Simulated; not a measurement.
AlBiN2 in space group P3m1 (No. 156; Bi on 1b, N on 1b, Al on 1c, N on 1c) at seven volumes, the unnamed program at the PBEsol level (PAW), shape and atoms relaxed at each. One row is withheld.

| V (Å³/atom) | P (GPa) |
|---|---|
| 13.788 | 10.31 |
| 14.243 | 6.01 |
| 14.697 | 2.58 |
| 15.152 | 0.01 |
| 15.606 | -1.81 |
| 16.061 | -2.93 |
| 16.515 | ? |

**Question.** Fit the shown pressures and predict the withheld one.

**Answer.** Third-order Birch–Murnaghan: P = (3/2)B₀(x^(7/2) − x^(5/2))[1 + (3/4)(B′ − 4)(x − 1)] with x = (V₀/V)^(2/3). Least squares on the six rows gives V₀ = 15.167 Å³/atom, B₀ = 70.02 GPa, B′ = 9.76. At V = 16.515, x = 0.9448 and P = -3.83 GPa. The run itself gave -3.39 GPa.

The start of the workflow was typed in or built on a structure type; neither database checked (COD, Materials Project) lists it. Whether it is the stable phase at ambient conditions was not checked. Symmetry was held in the PBEsol relaxation; whether a distortion lowers the energy is not shown. The volume moved by 20 % from the start of the relaxation. Scalar-relativistic: spin–orbit coupling is off unless named, which matters more the heavier the elements.

Potentials: the earlier of the program's two PAW sets. The files were generated under PBE; for other functionals the program regenerates the frozen cores, and for LDA and PBEsol the local potential too.
